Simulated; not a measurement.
**Computed properties of NbCuN$_{2}$**

NbCuN$_{2}$:
```cif
data_Cu3N6Nb3
_chemical_formula_sum 'Nb3 Cu3 N6'
_space_group_name_H-M_alt 'R-3m :H'
_space_group_IT_number 166
_space_group_name_Hall '-R 3 2"'
_cell_length_a 3.14469
_cell_length_b 3.14469
_cell_length_c 17.34999
_cell_angle_alpha 90.000
_cell_angle_beta 90.000
_cell_angle_gamma 120.000
loop_
_atom_site_label
_atom_site_type_symbol
_atom_site_symmetry_multiplicity
_atom_site_Wyckoff_symbol
_atom_site_fract_x
_atom_site_fract_y
_atom_site_fract_z
_atom_site_occupancy
Nb1 Nb 3 b 0.00000 0.00000 0.50000 1
Cu1 Cu 3 a 0.00000 0.00000 0.00000 1
N1 N 6 c 0.00000 0.00000 0.10576 1
```
(The calculation used a cell of 4 atoms; values per cell refer to that cell.)

Space group R-3m (No. 166); conventional cell a = b = 3.145 Å, c = 17.350 Å, α = β = 90.00°, γ = 120.00°.

Method: r²SCAN in a plane-wave PAW code. Geometry: relaxed at this level of theory. Other levels are named where they apply.

**Cell and energy**

* **Volume per atom**: 12.38 Å³
* **Density**: 6.18 g/cm³
* **Formation energy from the elements (no fitted shifts)**: -0.57 eV/atom

**Electronic structure**

- Band gap = 0.46 eV (indirect)
- Valence-band maximum = at T
- Conduction-band minimum = at L (3 equivalent valleys)
- Smallest direct gap on the standard path = 0.78 eV
- Electron effective mass = 0.16, 0.38, 1.1 mₑ (principal values)
- Electron effective mass with spin–orbit coupling = 0.15, 0.38, 1.1 mₑ (principal values)
- Hole effective mass with spin–orbit coupling = 0.21, 0.21, 0.55 mₑ (principal values)
- HSE06 gap on the r²SCAN cell = 1.16 eV
- Gap with spin–orbit coupling = 0.42 eV

**Magnetism**

Magnetic order: non-magnetic (starting moments vanished)

**Mechanics**

Bulk modulus (Birch–Murnaghan fit): 2080 kbar
Pressure derivative B′: 4.1

**Charges**

* **Bader charges**: Nb +2.48, Cu +0.59, N -1.53 e

The start of the workflow was typed in or built on a structure type; neither database checked (COD, Materials Project) lists it. Whether it is the stable phase at ambient conditions was not checked. Symmetry was held in the r²SCAN relaxation; whether a distortion lowers the energy is not shown. The workflow began spin-polarised and lost its moments. The references are the lowest solids computed at this level, not always the standard phases (solids in place of the gases). Spin–orbit coupling is left out wherever it is not named.

Potentials: the later of the program's two PAW sets.
